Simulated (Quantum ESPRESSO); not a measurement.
# Moving one atom in NSi2Ge4B

Calculated results; nothing here was measured. They come from pw.x of Quantum ESPRESSO 7.5, a plane-wave density functional program, with PseudoDojo standard norm-conserving files (v0.5 for PBE, v0.4.1 for LDA and PBEsol). The cells are made up: elements, strain and atom displacements were drawn at random, and nothing was relaxed. There is no spin polarisation, spin-orbit coupling or dispersion term.

The cell has 8 sites of a zincblende or diamond lattice. Sites 1 to 4 hold N Si Si Ge; sites 5 to 8 hold Ge Ge Ge B. Cell vectors in Å: (5.739, -0.015, 0.006); (-0.015, 5.888, 0.006); (0.006, 0.006, 5.867). Settings: PBE, cutoff 1143 eV, 6 x 6 x 6 k mesh shifted by half a step, Fermi-Dirac smearing of 0.1 eV.

Each run shifts the Ge atom on site 7 along y and leaves all else fixed. Site 4 is one of its nearest neighbours. E is the free energy of the cell above the lowest run shown.

| run | shift (Å) | Fy on site 7 (eV/Å) | Fy on site 4 (eV/Å) | P (GPa) | E (meV) |
| --- | --- | --- | --- | --- | --- |
| 1 | -0.1895 | 0.295 | 1.056 | -11.87 | 6.1 |
| 3 | -0.1387 | -0.056 | 1.163 | -11.87 | 0.0 |
| 4 | -0.0504 | -0.684 | 1.373 | -11.79 | 32.5 |
| 5 | 0.0038 | -1.076 | 1.515 | -11.69 | 80.3 |
| 6 | 0.0789 | -1.615 | 1.723 | -11.50 | 181.3 |
| 7 | 0.1774 | -2.301 | 2.007 | -11.16 | 374.5 |
| 2 | -0.1725 | ? | ? | ? | ? |

A rerun of one of these cells at 1437 eV and k mesh 8 x 8 x 8 moved values by no more than 0.003 eV in the cell's energy, 0.02 GPa in stress and 0.009 eV/Å in force.

## Worked fit

A parabola through the six runs shown gives Fy on site 7 = -1.047 - 7.10 u + 0.1 u² eV/Å, with u in Å and a scatter of 0.008 eV/Å. Minus the slope, 7.10 ± 0.13 eV/Å², is this atom's force constant along y at u = 0, with its periodic images moving too. The fitted force vanishes at u = -0.147 Å, where the energy should be lowest along this line. The error is the larger of the fit's own and the change that a cubic makes, rounded up.

## Withheld run

Question: what Fy on site 7 should run 2 give?

The fit gives 0.181 eV/Å. The calculation gave 0.179 eV/Å.

| run | shift (Å) | Fy on site 7 (eV/Å) | Fy on site 4 (eV/Å) | P (GPa) | E (meV) |
| --- | --- | --- | --- | --- | --- |
| 2 | -0.1725 | 0.179 | 1.091 | -11.87 | 2.1 |